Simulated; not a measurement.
MoS2 at a changed volume — ³³S NMR of the central transition

Cell: a COD entry, relaxed with PBE at fixed cell and then changed (volume scaled by 0.94, ions relaxed).

Space group P6_3/mmc (No. 194); a = 3.0759, c = 12.2742 Å, γ = 120.00°.

| site | Wyckoff | site symmetry | x | y | z |
| --- | --- | --- | --- | --- | --- |
| Mo | 2c | -6m2 | 0.3333 | 0.6667 | 0.2500 |
| S | 4f | 3m. | 0.3333 | 0.6667 | 0.6203 |

One atom of each set is listed.

The numbers come from a DFT calculation (PBE, plane waves and PAW, scalar-relativistic, collinear spin, 420 eV cutoff, Γ-centred 16×16×4 k-points, Fermi–Dirac smearing 0.02 eV). Start moments as typed (μB): 2 on each Mo, none on the rest.

³³S has I = 3/2 and Q = -69.40 mb (Pyykkö 2018); at 11.7 T its Larmor frequency is ν₀ = 38.3 MHz. Only the quadrupole interaction is simulated: positions count from each site's isotropic chemical shift, and shift anisotropy, dipolar and J coupling are left out.

**Question.** What does the ³³S spectrum (static powder) show for each site?

**Answer.** 

| site | first shell | C_Q (MHz) | η | P_Q (MHz) | δ_QIS (ppm) | breadth (kHz) |
| --- | --- | --- | --- | --- | --- | --- |
| S | 3 Mo at 2.39 Å | 7.94 | 0.00 | 7.94 | -1075 | 214 |

δ_QIS = −(ν_Q²/30ν₀²)[I(I+1) − 3/4](1 + η²/3) × 10⁶ ppm with ν_Q = 3|C_Q|/[2I(2I−1)]; it falls as 1/B₀² in ppm, and the breadth as 1/B₀ in kHz.

An axis of threefold or higher order runs through S, so V_zz lies along it and η is zero.

Without spin–orbit coupling (the program notes it for Mo) the gradients can shift by some per cent, and by up to a factor of two, as the program warns. At this changed cell the PBE pressure is 9 GPa. The start moments die out, and the run ends without spin.

The relaxation (4 steps) took 33 s of wall time (33 s of CPU time) and 0.86 GiB at its peak, on 1 thread of AMD EPYC 9R45 (Zen 5) (x86_64; 16 cores open to the job, memory cap 3.0 GiB, no GPU), a shared host with a load of 0.3 a core.
